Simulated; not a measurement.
# AcAl in the NaTl-type structure

Computed with an electronic-structure code (plane waves, PAW, 600 eV cutoff): PBEsol, scalar-relativistic, no spin polarisation, Γ-centred 8×8×8 mesh, 0.05 eV Gaussian smearing. The datasets are the program's generated set soft_2.

```
CELL_PARAMETERS angstrom
0.00000 3.86606 3.86606
3.86606 0.00000 3.86606
3.86606 3.86606 0.00000
ATOMIC_POSITIONS crystal
Ac 0.75000 0.75000 0.75000
Ac 0.50000 0.50000 0.50000
Al 0.00000 0.00000 0.00000
Al 0.25000 0.25000 0.25000
```

The cell came from substitution into a structure type; no database entry of this phase was matched, which doesn't show that none exists.

Path: Γ–X–U | K–Γ–L–W–X, with Γ = (0.000, 0.000, 0.000), X = (0.500, 0.000, 0.500), U = (0.625, 0.250, 0.625), K = (0.375, 0.375, 0.750), L = (0.500, 0.500, 0.500), W = (0.500, 0.250, 0.750) in reciprocal vectors of the calculation's cell.

Is it a metal or an insulator, and if it has a gap, where are the band edges on this path?

A metal: bands cross the Fermi level.

Levels between -5 and 3 eV from the Fermi level at the path's named points:
```tsv
point	below E_F (eV)	above E_F (eV)
Γ	-1.41 -1.41 -1.41 -1.30 -0.92 -0.92	0.36 0.36 0.36 2.29
X	-4.93 -4.93 -1.32 -1.32 -0.94 -0.94	0.94 0.94 1.52 1.52 2.16 2.16 2.28 2.28
U and K	-4.68 -2.09 -1.90 -0.41 -0.06	0.57 0.88 1.42 1.51 2.30 2.32 2.75
L	-4.62 -2.19 -2.19 -0.63 -0.41 -0.41	0.57 2.71 2.71
W	-4.90 -4.90 -1.79 -1.79 -0.60 -0.60	0.71 0.71 2.00 2.00 2.36 2.36 2.48 2.48
```

Scalar-relativistic only: spin–orbit splittings of the heavy atoms' levels are missing. A displaced or strained copy of the relaxed cell lay 1.4 meV/atom lower, so the structure isn't a true minimum at this level, unless the mesh, which matters in a metal, makes it so.

Of two timed runs behind this (PBEsol single point; inputs of 4 atoms), the shorter needed 14 s of wall time and the longer 32 s, on 4 threads (processor not recorded). Launch command: `dft run input.yaml --threads 4 --pin off --max-ram 4096MiB --backend cpu --events-out ev --progress --plain --runs-dir out`. The program was a development build.
